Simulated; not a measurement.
AuBr:
```xyz
8
Lattice="-3.4169 3.4169 4.4170 3.4169 -3.4169 4.4170 3.4169 3.4169 -4.4170" Properties=species:S:1:pos:R:3 pbc="T T T"
Au     0.0000     5.1253     1.1043
Au     1.7084     3.4169     3.3128
Au     0.0000     1.7084     1.1043
Au    -1.7084     3.4169     3.3128
Br     0.0000     0.0000     2.7766
Br     3.4169     0.0000     0.5681
Br     3.4169     0.0000     3.8490
Br     0.0000     0.0000     6.0575
```

Relaxed with LDA. Special points in fractions of this cell's reciprocal vectors: Γ (0.000, 0.000, 0.000); X (0.000, 0.000, 0.500); P (0.250, 0.250, 0.250); N (0.000, 0.500, 0.000); M (0.500, 0.500, -0.500); S (0.400, 0.600, -0.400); S0 (-0.400, 0.400, 0.400); R (-0.299, 0.299, 0.500); G (0.500, 0.500, -0.299).

**Question.** List the band energies nearest the valence-band maximum at these points for plane-wave PAW LDA.

**Answer.** In eV from the valence-band maximum; about four levels below and three above (degenerate sets whole), none deeper than 8.9 eV; points with the same levels are listed once.

```json
[
 {"k": "Γ", "below": "-1.54 -1.54 -0.63 -0.63 0.00", "above": "1.20 1.78 2.57"},
 {"k": "X", "below": "-1.52 -1.52 -0.50 -0.50", "above": "2.52 2.52 2.71 2.71"},
 {"k": "P", "below": "-1.40 -1.40 -0.74 -0.74", "above": "2.40 2.40 3.19 3.19"},
 {"k": "N", "below": "-1.12 -1.03 -0.76 -0.44", "above": "2.42 3.17 3.19"},
 {"k": "M", "below": "-1.29 -1.29 -0.26 -0.26", "above": "2.17 2.17 3.36 3.36"},
 {"k": "S", "below": "-1.24 -1.09 -0.42 -0.38", "above": "2.23 2.29 3.14"},
 {"k": "R", "below": "-1.04 -1.04 -0.53 -0.53", "above": "2.33 2.33 3.12 3.12"}
]
```

Space group I4_1/amd. The workflow started from an entry of the Crystallography Open Database (COD), which files this formula under 2 space groups. Whether it is the stable phase at ambient conditions was not checked. The cell was relaxed with LDA under the symmetry of its start; its stability against distortions is not shown here. Spin–orbit coupling is left out wherever it is not named.

Potentials: the later of the program's two PAW sets.
